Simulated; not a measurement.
Li2BrCl as one 4-atom ordering (R-3m) on the rocksalt lattice, relaxed with r2SCAN, was run under altered settings. All numbers are computed, without spin polarisation but where a row says otherwise.

```yaml
crystal:
  lattice:
    - [1.87607, 1.08315, 6.11642]
    - [-1.87607, 1.08315, 6.11642]
    - [0.00000, -2.16629, 6.11642]
  atoms:
    - { symbol: Cl, position: [0.00000, 0.00000, 0.00000] }
    - { symbol: Br, position: [0.50000, 0.50000, 0.50000] }
    - { symbol: Li, position: [0.25436, 0.25436, 0.25436] }
    - { symbol: Li, position: [0.74564, 0.74564, 0.74564] }
```

The base run's other keys:
```yaml
kpoints:
  mp_grid: { grid: [4, 4, 4] }
hamiltonian:
  xc: hse06
scf:
  occupations: { method: fixed }
  n_extra_bands: 5
```

It takes 11 iterations with 1443 plane waves at 420 eV and 13 k points, and leaves a mean stress of +0.03 GPa. The gap over this mesh is 6.317 eV. It ran on 4 threads of Arm Neoverse N1, on a shared host.

Outcomes, with energy and stress as changes against the base:
```tsv
setting	outcome	ΔF (meV/atom)	Δ mean stress (GPa)	gap on the mesh (eV)	iterations	wall time
PBE hybrid, exx coeff 0.2, omega 0.2078 1/Å	converged	–	+0.1	6.066	11	20 s
hamiltonian.xc: lc_wpbe	converged	–	-0.7	11.503	15	26 s
scf.mixing.preconditioner: none	converged	0.0	0.0	6.317	12	20 s
```
A dash marks a value that wasn't obtained or can't be compared. Stress is positive in compression. The base took 20 s.

- PBE hybrid, exx coeff 0.2, omega 0.2078 1/Å. That is 20 % exact exchange, screened with ω = 0.2078 1/Å, against HSE06's 25 % screened at 0.208 1/Å. The mean stress moves by +0.1 GPa and the gap on the mesh by -0.251 eV (to 6.066). Totals of different functionals aren't comparable.
- hamiltonian.xc: lc_wpbe. The mean stress moves by -0.7 GPa and the gap on the mesh by +5.186 eV (to 11.503). It's another functional on the same cell, so totals aren't comparable.

Within 1 meV an atom, 0.1 GPa and 0.005 eV of the base stay: scf.mixing.preconditioner: none.

The runs are scalar-relativistic, without spin-orbit coupling.

The program warns that its thresholds are loose for a hybrid's stress.

The meshes of the hybrids are coarse, so their gaps aren't converged to the digits shown.
